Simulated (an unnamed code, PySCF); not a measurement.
### Question
A design asks for mean static polarisability 61 to 81 bohr³ (ωB97X/def2-TZVPD, PySCF); atomisation energy 120 to 180 kcal/mol (CCSD(T)/CBS(def2-TZVPP,def2-QZVPP) + [CCSDT(Q) - CCSD(T)]/def2-SVP, the unnamed code). Which of the computed substances qualify?

### Answer
One answer among several that fit: 

```csv
substance,mean static polarisability,atomisation energy,conditions
"Cl2Sb (SMILES [Cl][Sb][Cl], multiplicity 2)",70.2 bohr³,149.4 kcal/mol,"gas phase, geometry B3LYP-D3(BJ)/def2-TZVP; electronic, to ground-state atoms. No spin-orbit coupling"
```

Stability and synthesis are not judged here.
